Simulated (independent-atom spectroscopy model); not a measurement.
KRb₂AlCl₆: X-ray fluorescence

Material: KRb₂AlCl₆, density 2.455 g/cm³ (from a DFT-relaxed cell). Calculated with the Sherman equation for a thick sample under monochromatic light: primary fluorescence only, ideal detector. Only a fixed set of main lines is modelled (Kα, Kβ; from Sc Lℓ, Lη, Lα, Lβ1-4,6,15, Lγ1-3; from Gd Mα and Mβ, which are rough), and Siegbahn partners within 80 eV are merged at their weighted mean. Lines under 1 keV or 0.3 % are left out.

Input settings:

```yaml
task: "xrf"
elements: ["K", "Rb", "Al", "Cl"]
counts: [1, 2, 1, 6]
density: 2.455   # g/cm^3
photon_energy: 30.0   # keV
incidence_angle: 30   # deg
take_off_angle: 60   # deg
```

Conditions: 30 keV photons, incidence 30°, take-off 60° from the surface.

```csv
energy (keV),assignment,relative intensity,depth (μm)
13.375,"Rb Kα1,2",100.0,86
14.958,"Rb Kβ1,3",18.7,100
15.185,Rb Kβ2,2.2,110
```

The depth is the 1/e sampling depth of each line in this geometry.

No peak is listed for K, Al, Cl: its lines are not excited, lie outside the range or fall under the cut.
